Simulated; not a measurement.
Te2Pt in space group P-3m1 (No. 164; Te on 2d, Pt on 1a) at seven volumes, DFT-LDA with PAW potentials, shape and atoms relaxed at each. One row is withheld.

```
V (Å³/atom)  P (GPa)
-----------  -------
21.610          9.13
22.323             ?
23.035          2.28
23.747          0.00
24.460         -1.63
25.172         -2.74
25.885         -3.41
```

### Question
Fit the shown pressures and predict the withheld one.

### Answer
P = (3/2)B₀(x^(7/2) − x^(5/2))[1 + (3/4)(B′ − 4)(x − 1)] with x = (V₀/V)^(2/3). Least squares on the six rows gives V₀ = 23.752 Å³/atom, B₀ = 62.6 GPa, B′ = 9.73. At V = 22.323, x = 1.0422 and P = 5.20 GPa. The run itself gave 5.34 GPa.

Symmetry was held in the LDA relaxation; of distortions, only those at the zone centre were tested. No spin polarisation was allowed. A crystal of weakly bound layers computed without a dispersion correction: the cell and the soft elastic constants depend strongly on that. Scalar-relativistic: spin–orbit coupling is off unless named, which matters more the heavier the elements.

Potentials: the earlier of the program's two PAW sets. The files were generated under PBE; for other functionals the program regenerates the frozen cores, and for LDA and PBEsol the local potential too.
